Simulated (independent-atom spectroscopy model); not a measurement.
Calculated: angle-resolved photoelectron peak ratio of a uniform film on a substrate, with effective attenuation lengths from TPP-2M inelastic mean free paths (nominal band gaps) corrected for elastic scattering by the single-scattering albedo, Dirac-Hartree-Slater cross sections, magic-angle geometry in the dipole approximation. Angles are from the surface normal. Film WS₂ (7.2 g/cm³) on MgO (3.58 g/cm³), photon energy 1253.6 eV, peaks W 4d5/2 (film) and O 1s (substrate).

Attenuation lengths: 1.54 nm for the film peak in the film, 1.19 nm for the substrate peak in the film and 1.59 nm in the substrate.

Q: The model is R = R∞·[1 − exp(−d/(L_f cos θ))]/exp(−d/(L_s cos θ)), with L_f and L_s the lengths of the film and substrate peaks in the film, and R∞ = 0.8901 the ratio of the two bulk signals. How thick is the film?

```tsv
emission angle (°)	film/substrate ratio
0	1.52
10	1.56
20	1.70
30	1.97
40	2.49
45	2.93
50	3.58
55	4.64
```

A: d = 1.3 nm. At normal emission 1 − exp(−d/L_f) = 0.570 and exp(−d/L_s) = 0.334, which gives R ≈ 1.52.
